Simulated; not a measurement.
A starting guess for GeRh:

```
CELL_PARAMETERS angstrom
      3.39040     0.00000     0.00000
     -1.69520     2.93617     0.00000
      0.00000     0.00000     3.30886
ATOMIC_POSITIONS crystal
  Rh 0.00000 0.00000 0.00000
  Ge 0.66667 0.33333 0.50000
```

Task: What pressure does r²SCAN (plane waves, PAW) find here?

Result: -9.8 GPa.

Task: Cell and atoms are relaxed under the start's symmetry. What changes?

Result: The volume shrinks by 3.7 % and the energy changes by -137 meV/atom; space group P-6m2. Structure at the end of this first relaxation, on a coarse k-mesh:
```
CELL_PARAMETERS angstrom
      3.60997     0.00000     0.00000
     -1.80498     3.12632     0.00000
      0.00000     0.00000     2.81008
ATOMIC_POSITIONS crystal
  Rh 0.00000 0.00000 0.00000
  Ge 0.66667 0.33333 0.50000
```

A made-up cell: these elements were put on the sites of a structure type; neither database checked (COD, Materials Project) lists it. COD files the formula under space group No. 62, so this cell is another polymorph or a model. Whether it is the stable phase at ambient conditions was not checked. The r²SCAN relaxation kept the symmetry of its start; its stability against distortions is not shown here. The run is not spin-polarised.

Potentials: the later of the program's two PAW sets.
